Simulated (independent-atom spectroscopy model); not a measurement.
# Electron backscattering and penetration of ScP₄Rh₆

Material: ScP₄Rh₆, density 8.348 g/cm³ (from a DFT-relaxed cell). Monte Carlo simulation with 6000 electron tracks, free-atom Dirac elastic cross sections and the Joy-Luo stopping power; no straggling, secondaries or channelling.

Beam tilt 60° from the normal.

```tsv
beam (keV)	backscatter coefficient	mean exit energy / beam energy	depth holding 99 % of tracks (nm)	median deposition depth (nm)	radius holding 90 % of exits (nm)
3	0.51	0.75	51	12	31
10	0.53	0.78	320	83	190
50	0.55	0.80	4600	1200	2700
```

Run: 1.6 s of CPU time on 1 thread of Intel(R) Xeon(R) Processor @ 2.60GHz (shared host), peak memory 0.87 GiB.
